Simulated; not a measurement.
Input file for the program:

Input:
```yaml
crystal:
  lattice:
    - [0.0, 3.8487728069, 3.8487728069]
    - [3.8487728069, 0.0, 3.8487728069]
    - [3.8487728069, 3.8487728069, 0.0]
  atoms:
    - { symbol: La, position: [0.0, 0.0, 0.0] }
    - { symbol: In, position: [0.25, 0.25, 0.25] }
    - { symbol: Pt, position: [0.6242348984, 0.6242348984, 0.1272953049] }
    - { symbol: Pt, position: [0.6242348984, 0.1272953049, 0.6242348984] }
    - { symbol: Pt, position: [0.1272953049, 0.6242348984, 0.6242348984] }
    - { symbol: Pt, position: [0.6242348984, 0.6242348984, 0.6242348984] }
kpoints:
  mp_grid: { grid: [9, 9, 9] }
  band_path:
    path:
      - [[0.0, 0.0, 0.0], [0.5, 0.0, 0.5], [0.625, 0.25, 0.625]]  # Γ-X-U
      - [[0.375, 0.375, 0.75], [0.0, 0.0, 0.0], [0.5, 0.5, 0.5], [0.5, 0.25, 0.75], [0.5, 0.0, 0.5]]  # K-Γ-L-W-X
    npoints: 18
hamiltonian:
  xc: r2scan
  pseudopotentials: { kind: paw }
scf:
  n_extra_bands: 12
  convergence: { dr2_threshold: 0.0000000001 }
  occupations: { method: gaussian, width: 0.1 }
checkpoint: { write: metal.run }
output:
  forces: true
  stress: true
  eigenvalues: true
  cutoff_correction: 700 eV
  dos:
    e_range: [-15.0, 12.0]
    de: 0.05
    nscf_kmesh: { grid: [14, 14, 14] }
    projected: { site_lists: { cell: [In, La, Pt] } }
```

Output (shortened):

```
La: projections on atomic orbitals take those of the free atom [Kr 4d10] 4f0 5s2 5p6 5d1 6s2, of charge +0.00 (hamiltonian.pseudopotentials.projection_atoms) …
Pseudopotential: La, paw, valence charge 11
Pseudopotential: In, paw, valence charge 13
Pseudopotential: Pt, paw, valence charge 18
Functional definition: r2SCAN
Crystal: 6 atoms, lattice volume = 114.024 Å³
Basis set: ecut = 500 eV, 2891 PW (Γ), exchange–correlation on 160×160×160 points (64 copies of the dense FFT grid, shifted against one another)
Bands: 60, of which v1, the nominal top of the filled ones, is band 48 counted from 1 (47 counted from 0)
Symmetry: 24 space group operations
Space group: F-43m (ITA 216), of the structure as read, at distance tolerance 4.8e-5 Å
k-points: 35 of 729 (time reversal used)
SCF iter   1: F=—  HF=-62029.061926 eV  |F-HF|=—  |Δ(HF+E_count)|=         —  Δρ=1.90e-2  dr2=7.53e-1  dr2_τ=9.84e-2  ethr=1.77e-3  ⟨swp⟩=5.3  Hψ=6937  notcnv=0  defer=7
preconditioner: auto → Kerker (q_TF=auto, 2.651 Å⁻¹)
SCF iter   2: F=—  HF=-62029.043314 eV  |F-HF|=—  |Δ(HF+E_count)|=   1.86e-2  Δρ=5.90e-3  dr2=8.65e-2  dr2_τ=1.53e-2  ethr=7.84e-4  ⟨swp⟩=2.6  Hψ=3181  notcnv=0  defer=215
SCF iter   3: F=—  HF=-62029.041408 eV  |F-HF|=—  |Δ(HF+E_count)|=   1.91e-3  Δρ=2.59e-3  dr2=1.35e-2  dr2_τ=2.98e-4  ethr=9.01e-5  ⟨swp⟩=2.5  Hψ=2549  notcnv=0  defer=215
SCF iter   4: F=—  HF=-62029.040683 eV  |F-HF|=—  |Δ(HF+E_count)|=   7.25e-4  Δρ=6.78e-4  dr2=7.90e-4  dr2_τ=3.07e-5  ethr=1.41e-5  ⟨swp⟩=2.7  Hψ=3160  notcnv=0  defer=215
SCF iter   5: F=—  HF=-62029.040750 eV  |F-HF|=—  |Δ(HF+E_count)|=   6.67e-5  Δρ=2.48e-4  dr2=1.38e-4  dr2_τ=8.28e-6  ethr=8.22e-7  ⟨swp⟩=2.0  Hψ=3231  notcnv=0  defer=215
SCF iter   6: F=—  HF=-62029.040755 eV  |F-HF|=—  |Δ(HF+E_count)|=   4.60e-6  Δρ=6.55e-5  dr2=8.27e-6  dr2_τ=6.81e-7  ethr=1.43e-7  ⟨swp⟩=2.0  Hψ=3134  notcnv=0  defer=215
SCF iter   7: F=—  HF=-62029.040759 eV  |F-HF|=—  |Δ(HF+E_count)|=   4.41e-6  Δρ=1.84e-5  dr2=5.49e-7  dr2_τ=1.67e-8  ethr=8.61e-9  ⟨swp⟩=2.0  Hψ=3358  notcnv=0  defer=215
SCF iter   8: F=—  HF=-62029.040759 eV  |F-HF|=—  |Δ(HF+E_count)|=   2.56e-7  Δρ=5.54e-6  dr2=4.35e-8  dr2_τ=2.24e-9  ethr=5.72e-10  ⟨swp⟩=2.0  Hψ=3076  notcnv=0  defer=215
SCF iter  11: F=-62029.040759 eV  HF=-62029.040759 eV  |F-HF|=7.28e-12  |Δ(HF+E_count)|=  1.16e-10  Δρ=9.28e-8  dr2=1.27e-11  dr2_τ=3.62e-13  ethr=1.00e-12  ⟨swp⟩=10.0  Hψ=9094  notcnv=0
SCF 1 converged in 11 iterations: F = -62029.040759 eV  dr2 = 1.27e-11
NSCF: frozen V_eff on 110 k-points
NSCF: frozen V_eff on 104 k-points
SCF converged after 11 iterations
Free energy (F): -62029.040759 eV
Harris-Foulkes:  -62029.040759 eV  (|F-HF|=7.28e-12)
Internal energy: -62029.027453 eV  (E = F + TS)
E sigma→0 (E₀):  -62029.034106 eV
Entropy (-TS):   -0.013306 eV (-2.218 meV/atom)
Estimated correction to a cutoff of 700 eV: -0.009116 eV
Fermi energy:    18.389813 eV
--- Per-component energies (eV) ---
  E_band       = -828.734053
  E_kinetic    = 2992.425365
  E_local      = -9162.602872  (includes V_loc(G=0)·N_el)
  E_nonlocal   = 1268.208740
  E_hartree    = 3581.218599
  E_xc         = -1338.186058
  E_vxc        = -1624.840306  (∫ρ·V_xc dr)
  E_paw        = -47541.556518  (= ΣΔE_a)
  E_vpaw       = -1567.396763  (= ΣTr[D̂ρ^β])
  E_aug_tail   = 0.000603  (compensation charges beyond the density's cutoff)
  E_vtau       = 103.033966  (kinetic-family band-sum trace: ∫τ·v_τ [+ j·A + Jᵃ·Aᵃ] dr)
  E_ewald      = -11828.643393
  E_core_change = 0.108080  (= ΣΔE_core)
  E_smearing   = -0.013306  (= −TS)
  E_closure    = 0.000000  (closes the sum)
  Σ components = -62029.040759   (vs F -62029.040759, Δ=0.00e0)
  [band-id]    e_kinetic+e_local+e_nonlocal+2·e_hartree+e_vxc+e_vpaw+e_augmentation_tail+e_vtau = -828.734068   (vs E_band -828.734053, Δ=-1.53e-5)
--- Forces (eV/Å), atoms counted from 1 ---
  atom   1  La     0.00000000     0.00000000     0.00000000
  atom   2  In     0.00000000     0.00000000     0.00000000
  atom   3  Pt    -0.00012353    -0.00012353     0.00012353
  atom   4  Pt    -0.00012353     0.00012353    -0.00012353
  atom   5  Pt     0.00012353    -0.00012353    -0.00012353
  atom   6  Pt     0.00012353     0.00012353     0.00012353
  max |Σ_I F_I| component: 1.59e-16 eV/Å
--- Stress (GPa, compression-positive) ---
        0.000524       0.000000       0.000000
        0.000000       0.000524       0.000000
        0.000000       0.000000       0.000524
  P = ⅓ Tr σ = 0.0005 GPa (0.005 kbar)
--- Band table (eV; the first three rows and the last of 35) ---
  k-point 0: bands = ["-82.0706", "-82.0369", "-82.0369", "-82.0369", "-36.1220", "-35.8115", "-35.8115", "-35.8115", "-35.6973", "-35.6973", "-35.5288", "-35.5288", "-35.5288", "-35.5155", "-35.5155", "-35.5155", "-15.0617", "1.3974", "1.3974", "1.3974", …
  k-point 1: bands = ["-82.0698", "-82.0377", "-82.0369", "-82.0369", "-36.1120", "-35.8101", "-35.8072", "-35.8072", "-35.6950", "-35.6950", "-35.5409", "-35.5317", "-35.5317", "-35.5195", "-35.5195", "-35.5155", "-15.0611", "1.3899", "1.3998", "1.3998", …
  k-point 2: bands = ["-82.0678", "-82.0397", "-82.0369", "-82.0369", "-36.0853", "-35.8053", "-35.7961", "-35.7961", "-35.6870", "-35.6870", "-35.5743", "-35.5475", "-35.5475", "-35.5233", "-35.5233", "-35.5155", "-15.0597", "1.3735", "1.4056", "1.4056", …
  k-point 34: bands = ["-82.0564", "-82.0511", "-82.0369", "-82.0369", "-35.9421", "-35.8827", "-35.7321", "-35.7256", "-35.6756", "-35.6568", "-35.6325", "-35.6185", "-35.5809", "-35.5534", "-35.5498", "-35.5465", "-15.0553", "1.3675", "1.4105", "1.4158", …
```

Cost: roughly 5 core-minutes on shared cores.

The workflow started from a Materials Project entry (that database holds measured and hypothetical structures alike); the Crystallography Open Database copy checked does not list it. With La and In taken as one species the cell has the higher symmetry Fd-3m, so it may be an ordered model of a mixed-site phase. Its standing as an ambient phase is unchecked. Symmetry was held in the r²SCAN relaxation; whether a distortion lowers the energy is not shown. The run is not spin-polarised. Spin–orbit coupling is left out wherever it is not named.

Potentials: the later of the program's two PAW sets.

The program is a plane-wave DFT code.
